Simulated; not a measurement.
**What DFT gives for CdCu₂SnS₄**

```
S Sn Cd Cu
1.0
     0.00000    5.58953    0.00000
     5.58953    0.00000    0.00000
     2.79476    2.79476   -5.46329
S Sn Cd Cu
4 1 1 2
Direct
  0.39975 0.39975 0.72470
  0.60025 0.12445 0.27530
  0.87555 0.87555 0.72470
  0.12445 0.60025 0.27530
  0.50000 0.50000 0.00000
  0.00000 0.00000 0.00000
  0.75000 0.25000 0.50000
  0.25000 0.75000 0.50000
```

The numbers come from plane-wave PAW DFT: PBE, no spin polarisation, 420 eV, 5×5×5 Γ-centred k points, fermi-dirac occupations (width 0.0442 eV). Nothing was relaxed.

Task: Metal or insulator? Give the gap.

Result: The gap is 0.10 eV, direct at the points sampled. A semilocal functional usually gives too small a gap.

Task: What is the formation energy?

Result: -0.41 eV an atom against the elements' usual phases (free molecules for gases, crystals otherwise, with no correction for O₂ or N₂), so it is bound against them; other compounds may still compete. Relaxing would lower it.

Task: Which orbitals make up the band edges?

Result: Within 0.7 eV of the edges, the states project mainly on Cu d (56 %) and S p (38 %) below the gap and on S p (31 %), S s (19 %) and Sn s (16 %) above it.

Task: Which element gives electrons and which takes them?

Result: Bader charges in e: Cd +0.84, Cu +0.48, Sn +1.45, S -0.81. In the mean Sn gives up most and S takes most.

Task: Is the cell too large or too small?

Result: The pressure is 2.0 GPa (compression positive), so with the atoms held at these fractions the cell would first expand.

Task: Describe some of the short contacts.

Result: S–Cu at 2.33 Å: least valence density 0.47 e/Å³ and ELF 0.21 there. S–Sn at 2.41 Å: least valence density 0.58 e/Å³ and ELF 0.47 there. S–Cd at 2.56 Å: least valence density 0.40 e/Å³ and ELF 0.22 there. Both are smooth PAW fields, read partly inside the augmentation spheres.

Task: Which atom feels the largest force, and which way?

Result: The largest is on S3 (and as large on other atoms): 0.60 eV/Å, components (0.33, 0.33, 0.39). It makes 68° with the line to a nearest neighbour, Cu7 at 2.33 Å.

Origin: a known structure type with other elements, at an estimated volume, so it need not be a known compound. 

The run behind this (8 atoms in its input) took 1.8 min on one thread (processor not recorded). The program was a development build.
